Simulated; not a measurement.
MgO:
```cif
data_Mg2O2
_chemical_formula_sum 'Mg2 O2'
_space_group_name_H-M_alt 'P63mc'
_space_group_IT_number 186
_space_group_name_Hall 'P 6c -2c'
_cell_length_a 3.30273
_cell_length_b 3.30273
_cell_length_c 5.02073
_cell_angle_alpha 90.000
_cell_angle_beta 90.000
_cell_angle_gamma 120.000
loop_
_atom_site_label
_atom_site_type_symbol
_atom_site_symmetry_multiplicity
_atom_site_Wyckoff_symbol
_atom_site_fract_x
_atom_site_fract_y
_atom_site_fract_z
_atom_site_occupancy
Mg1 Mg 2 b 0.33333 0.66667 0.00374 1
O1 O 2 b 0.33333 0.66667 0.40086 1
```

Relaxed at zero pressure with plane-wave PAW PBEsol.

Problem. The volume is raised by 3 % and shape and atoms relax at that volume. What pressure results, and how do the axes share the change?

Solution. -3.1 GPa; a 0.5 %, b 0.5 %, c 2.0 %; the energy rises by 3 meV/atom.

Problem. The gap sampled on the k-mesh is 3.36 eV before. And after?

Solution. 3.26 eV.

Problem. Give the new structure.

Solution. 
Space group P6₃mc (No. 186); a = b = 3.3190 Å, c = 5.1206 Å, α = β = 90.00°, γ = 120.00°

```
atom  site  symmetry       x       y       z
----  ----  --------  ------  ------  ------
Mg      2b       3m.  0.3333  0.6667  0.0062
O       2b       3m.  0.3333  0.6667  0.3984
```

The phase is kept; no other phase was compared at this pressure.

Space group P6_3mc (wurtzite). The workflow started from a Materials Project entry (that database holds measured and hypothetical structures alike); the Crystallography Open Database copy checked does not list it. It is not the phase usual at ambient conditions (space group No. 225). The PBEsol relaxation kept the symmetry of its start; phonons on a q-mesh show no instability.

Potentials: the later of the program's two PAW sets.
